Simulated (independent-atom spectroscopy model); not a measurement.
## Angle-resolved photoemission from 1.4 nm IrO₂ on GaN

Model calculation of the angle-resolved photoelectron peak ratio of a uniform film on a substrate, with effective attenuation lengths from TPP-2M inelastic mean free paths (nominal band gaps) corrected for elastic scattering by the single-scattering albedo, Dirac-Hartree-Slater cross sections, magic-angle geometry in the dipole approximation. Angles are from the surface normal. Film IrO₂ (10.46 g/cm³) on GaN (6.15 g/cm³), photon energy 5414.7 eV, peaks Ir 3d5/2 (film) and Ga 2s (substrate).

Attenuation lengths: 3.34 nm for the film peak in the film, 3.97 nm for the substrate peak in the film and 5.36 nm in the substrate.

The ratio is R = R∞·[1 − exp(−d/(L_f cos θ))]/exp(−d/(L_s cos θ)), with L_f and L_s the first two lengths and R∞ = 2.064 the ratio of the bulk signals, which holds the third.

```tsv
emission angle (°)	film/substrate ratio
0	1.00
10	1.02
20	1.08
30	1.19
40	1.38
45	1.52
50	1.71
55	1.98
```
